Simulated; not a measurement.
From formation energies to a reaction energy: Ba3Zn2H3

All numbers below come from DFT PBE, scalar-relativistic, plane waves, PAW. All cells share a 420 eV cutoff and Γ-centred k meshes spaced at most about 0.3 Å⁻¹ (about 0.25 or finer for metals, 2π included). No spin polarisation.

Energies over the elements count from the elements' standard structures at the same level (H₂ as a molecule), with no fitted energy shifts.

These are static total energies at zero pressure. With hydrogen, zero-point motion can shift formation energies by some tens of meV/atom.

A trial structure of Ba3Zn2H3 (reached from: Nb2Al3Ga3 type (P-4m2); relaxed: space group P-4m2 (No. 115), a = 5.286 Å, c = 8.707 Å) has a formation energy of 0.075 eV/atom. At its composition the lowest mixture among the elements and 6 reference phases computed alike (others may be missing) consists of these:

```json
{"phase": "BaH2 (Pnma)", "source": "Materials Project", "ΔE_f (eV/atom)": "-0.511"}
{"phase": "BaZn (Pm-3m)", "source": "Materials Project", "ΔE_f (eV/atom)": "-0.181"}
{"phase": "BaZn2 (C2/c)", "source": "Materials Project", "ΔE_f (eV/atom)": "-0.206"}
```

Problem. Write the balanced decomposition and find its energy per atom, per formula unit and per mole of formula units.

Solution. Balancing Ba, Zn and H gives 2 Ba3Zn2H3 → 3 BaH2 + 2 BaZn + BaZn2. The left side holds 16 atoms, and the products take 9/16 (BaH2), 4/16 (BaZn) and 3/16 (BaZn2) of them. The mixture therefore lies at 9/16 × (-0.511) + 4/16 × (-0.181) + 3/16 × (-0.206) = -0.371 eV/atom. The reaction energy is -0.371 − (0.075) = -0.446 eV/atom. Times 8 atoms that is -3.568 eV per Ba3Zn2H3, and times 96.485 it is -344 kJ per mole of Ba3Zn2H3. Decomposition is downhill, so the trial structure is unstable against this mixture.
